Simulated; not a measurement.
**NMR crystallography of BaTiO3 with Al replacing Ba: given against relaxed positions**

Start: a supercell of BaTiO3 (cubic perovskite type, Pm-3m) built from a measured structure from the Crystallography Open Database (COD), with all atoms left at the host's positions.

Space group Im-3m (No. 229); a = 8.0120 Å.

| site | Wyckoff | site symmetry | x | y | z |
| --- | --- | --- | --- | --- | --- |
| Al | 2a | m-3m | 0.5000 | 0.5000 | 0.5000 |
| Ba | 6b | 4/mm.m | 0.5000 | 0.5000 | 0.0000 |
| Ti | 8c | .-3m | 0.2500 | 0.2500 | 0.2500 |
| O | 24h | m.m2 | 0.5000 | 0.2500 | 0.2500 |

One atom of each set is listed; the run and its k-mesh use a cell of 20 atoms with edges of 6.94, 6.94, 6.94 Å.

Method: Kohn–Sham DFT, PBE, plane waves and PAW, scalar-relativistic, 420 eV cutoff, Γ-centred 3×3×3 k-points, Fermi–Dirac smearing 0.01 eV, cell charge +1.

The largest force at the start is 0.58 eV/Å. Relaxing the ions at fixed cell moves them by 0.064 Å at most (atom 12, O) and 0.050 Å rms.

```
site  moved (Å)          first shell before           first shell after  V_zz before (10²¹ V/m²)  η before
  Al      0.000              12 O at 2.83 Å              12 O at 2.77 Å                     0.00         –
  Ba      0.000              12 O at 2.83 Å         12 O at 2.83–2.90 Å                    -2.97      0.00
  Ti      0.000               6 O at 2.00 Å               6 O at 2.00 Å                     0.47      0.00
   O      0.064  2 Ti at 2.00 Å, angle 180°  2 Ti at 2.00 Å, angle 176°                    -3.18      0.30
```

Q: How do the gradients change?

A: 

```tsv
site	V_zz after	η after	change of V_zz
Al	0.00	–	0.00
Ba	-6.66	0.00	-3.69
Ti	-0.83	0.00	-1.30
O	-2.98	0.20	+0.20
```

The largest change of V_zz is on Ba, from -2.97 to -6.66. In per cent, |V_zz| changes by +124 on Ba, -6 on O (all sites that start above 2). V_zz changes sign on Ti (same axis). The electronic state changes along with the positions (a gap opens), so the changes aren't those of geometry alone.

The defect repeats with the cell of 20 atoms, so it feels its images: sites between two images don't show the values beside a lone defect, and zeros or small values of η there can come from the images' arrangement. O carries a gradient in the pure host already, so the values there aren't the defect's effect alone. This high-symmetry form of BaTiO3 is unstable when cold, to polar off-centring of Ti. The symmetry of the cell holds that distortion back, wholly or in part, and it would change the field gradients, the more the larger the distortion. A uniform background compensates the cell's charge. Without spin–orbit coupling (the program notes it for Ba) the gradients can shift by some per cent, and by up to a factor of two, as the program warns.
Before: The run isn't spin-polarised, and a state with spin may lie lower. The defect cell has no gap above 0.1 eV on its mesh, so the values can hang on the smearing and the k-mesh. The neighbours have not yet relaxed around the defect (largest force 0.58 eV/Å), so a real crystal will differ.
After: The relaxation keeps the site symmetry m-3m of the start, so the impurity can't leave its site; a start off the site could end lower. With a gap of 0.2 eV on this mesh, small gradients can still move by 0.1 × 10²¹ V/m² or more as the k-mesh gets denser.

Run times: of two timed runs behind this (inputs of 20 atoms), the shorter took 15 s of wall time and the longer 39 s, on one thread of Arm Neoverse V1. Launch command: `dft run input.yaml --threads 1 --pin off --max-ram 3072MiB --backend cpu --events-out ev --progress --plain --runs-dir out`. The machines were shared, so the times are rough. The program was a development build.
